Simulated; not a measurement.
Polymorphs of SiC, each relaxed with LDA in a plane-wave PAW code:

A: 6H polytype (P6_3mc)
a = 3.059 Å, b = 3.059 Å, c = 15.011 Å, α = 90.00°, β = 90.00°, γ = 120.00°

| atom | site | symmetry | x | y | z |
|---|---|---|---|---|---|
| Si | 2a | 3m. | 0.0000 | 0.0000 | 0.4998 |
| Si | 2b | 3m. | 0.3333 | 0.6667 | 0.3331 |
| Si | 2b | 3m. | 0.6667 | 0.3333 | 0.1666 |
| C | 2a | 3m. | 0.0000 | 0.0000 | 0.3745 |
| C | 2b | 3m. | 0.3333 | 0.6667 | 0.2081 |
| C | 2b | 3m. | 0.6667 | 0.3333 | 0.0416 |

B: P6_3/mmc
a = b = 3.148 Å, c = 4.653 Å, α = β = 90.00°, γ = 120.00°

| atom | site | symmetry | x | y | z |
|---|---|---|---|---|---|
| Si | 2c | -6m2 | 0.3333 | 0.6667 | 0.2500 |
| C | 2d | -6m2 | 0.6667 | 0.3333 | 0.2500 |

Question: Put the candidates in order of energy per atom at 0 K, lowest first, for LDA.

Answer: A (+0 meV/atom), B (+453 meV/atom)

Question: Give each one's gap.

Answer: A 1.97 eV; B no gap.

Typed or built starts, not in the databases checked: B. A is one of the common ambient polytypes; B is a hypothetical phase. Unstable at this level: B. All cells were relaxed under the symmetry of their starts (and spin orders); stability against distortions was not tested throughout.

Energies hold the estimated change up to a 700 eV cutoff; steps of a few meV lie near the error of the meshes.

Potentials: the later of the program's two PAW sets.
